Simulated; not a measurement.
Input:

Relaxed AlRh (CsCl type):

```
CELL_PARAMETERS angstrom
      5.89762     0.00000     0.00000
      2.94881     2.94881     0.00000
      0.00000     0.00000     2.94881
ATOMIC_POSITIONS crystal
  Al 0.00000 0.00000 0.00000
  Al 0.50000 0.00000 0.00000
  Rh 0.00000 0.50000 0.50000
  Rh 0.50000 0.50000 0.50000
```

The atoms are displaced by Q × the pattern below (from a DFPT mode at M = (0.5, 0.5, 0.0), largest move 1; Q in Å), at fixed cell. (q is in reciprocal vectors of the primitive cell; the cell shown is doubled to hold the pattern.)

| atom | x | y | z |
|---|---|---|---|
| Al1 | 0.000 | 0.000 | 1.000 |
| Al2 | 0.000 | 0.000 | -1.000 |

Atoms not listed stay in place.

Method: LDA (plane waves to 420 eV, PAW, scalar-relativistic). k mesh 16×16×16 (Γ-centred), Fermi-Dirac smearing 0.05 eV. The energy includes the smearing's −TS. With partly filled bands, energies and forces of such displacements shift with the k mesh and the smearing. AlRh is run without spin polarisation. AlRh was relaxed with its symmetry unable to fall. This structure of AlRh comes from the Materials Project and wasn't matched to a measured cell, so whether it has been observed is unchecked. The zero of ΔE is the undisplaced structure.

The scan covers Q from -0.280 to 0.280 Å in 13 points.

Problem. Which space group does the distorted structure have?

Solution. P4/nmm (No. 129), lowered from Pm-3m.

Problem. What is the energy change at Q = 0.280 Å?

Solution. 537 meV/cell.

Problem. What harmonic wavenumber does the curvature at Q = 0 give?

Solution. 262 cm⁻¹.

(For displaced atoms, the force is minus the slope of the energy, and its curvature is a force constant, which sets phonon frequencies.)
